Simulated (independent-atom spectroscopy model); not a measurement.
## X-ray reflectivity of Bi₂Se₃ / Pd / ZnSe / Au / MgO

Calculated: specular X-ray reflectivity by Parratt recursion with Névot-Croce roughness and Henke factors; no beam divergence or background; θ is the grazing angle of incidence, not 2θ. Photon energy 8047.8 eV; layers from the top.

```
 layer  density (g/cm³)  thickness (nm)  roughness of its top (nm)
Bi₂Se₃             6.36            27.1                       0.72
    Pd            11.41            7.25                       0.36
  ZnSe             4.86              16                       0.53
    Au            18.31            1.81                       0.18
   MgO             3.58       substrate                       0.42
```

```
θ (°)  log₁₀ R
 0.07    -0.02
 0.09    -0.02
 0.11    -0.03
 0.13    -0.03
 0.15    -0.04
 0.17    -0.05
 0.19    -0.05
 0.21    -0.06
 0.23    -0.08
 0.25    -0.09
 0.27    -0.11
 0.29    -0.15
 0.31    -0.21
 0.33    -0.40
 0.35    -1.12
 0.37    -0.60
 0.39    -0.53
 0.41    -0.98
 0.43    -1.40
 0.45    -0.86
 0.47    -0.92
 0.49    -0.95
 0.51    -1.08
 0.53    -1.29
 0.55    -1.01
 0.57    -0.91
 0.59    -1.17
 0.61    -2.13
 0.63    -2.52
 0.65    -2.25
 0.67    -2.51
 0.69    -1.67
 0.71    -1.46
 0.73    -1.68
 0.75    -2.28
 0.77    -1.95
 0.79    -1.72
 0.81    -1.88
 0.83    -2.05
 0.85    -1.81
 0.87    -1.75
 0.89    -2.06
 0.91    -2.97
 0.93    -2.60
 0.95    -2.28
 0.97    -2.29
 0.99    -2.10
 1.01    -1.84
 1.03    -1.79
 1.05    -1.96
```

The reflectivity stays below one half from 0.33° on. Away from its ends the grid shows 8 minima deeper than 0.02 in log₁₀ R, and log₁₀ R is -2.0 at 1.05°.
